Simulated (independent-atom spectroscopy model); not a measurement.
Photoelectron survey of Cs₂KTbCl₆

Material: Cs₂KTbCl₆, density 3.053 g/cm³ (from a DFT-relaxed cell). Simulated without chemical shifts from Dirac-Slater cross sections, dipole angular factors and TPP-2M paths; analyser transmission is flat. The TPP-2M gap parameter is set to 0, which shortens the paths if the solid is an insulator. Listed are full shells bound by more than 14 eV, with kinetic energy above 150 eV and area above 1 % of the strongest (a doublet is listed only if both partners pass the cuts on binding and kinetic energy, and then whole if its stronger partner passes 1 %); Auger lines and the 2s levels of N, O and F are left out, and shallow levels are bands in real solids.

Input settings:

```yaml
task: "xps"
elements: ["Cs", "K", "Tb", "Cl"]
counts: [2, 1, 1, 6]
density: 3.053   # g/cm^3
photon_energy: 1486.7   # eV
source_analyser_angle: 45   # deg
valence_electrons: 54
tpp_gap_parameter: 0.0   # eV
```

Conditions: photon energy 1486.7 eV, 45° between source and analyser.

```
binding energy (eV)  assignment  relative intensity
               18.0       Cl 3s                 3.4
               18.3        K 3p                 1.3
               22.6    Tb 5p3/2                 1.8
               22.7       Cs 5s                 1.1
               28.7    Tb 5p1/2                0.86
               77.5    Cs 4d5/2                20.7
               79.8    Cs 4d3/2                14.3
              150.5       Tb 4d                34.8
              161.3    Cs 4p3/2                15.4
              172.4    Cs 4p1/2                 7.5
              200.0    Cl 2p3/2                28.5
              202.0    Cl 2p1/2                14.6
              232.3       Cs 4s                 5.9
              270.0       Cl 2s                27.4
              284.1    Tb 4p3/2                11.3
              294.6     K 2p3/2                 7.7
              297.3     K 2p1/2                 3.9
              322.4    Tb 4p1/2                 5.1
              378.6        K 2s                 5.8
              396.0       Tb 4s                 3.9
              726.6    Cs 3d5/2               100.0
              740.5    Cs 3d3/2                68.3
             1003.0    Cs 3p3/2                34.2
             1071.0    Cs 3p1/2                14.4
             1211.0       Cs 3s                 6.9
             1241.1    Tb 3d5/2                50.8
             1276.9    Tb 3d3/2                32.4
```
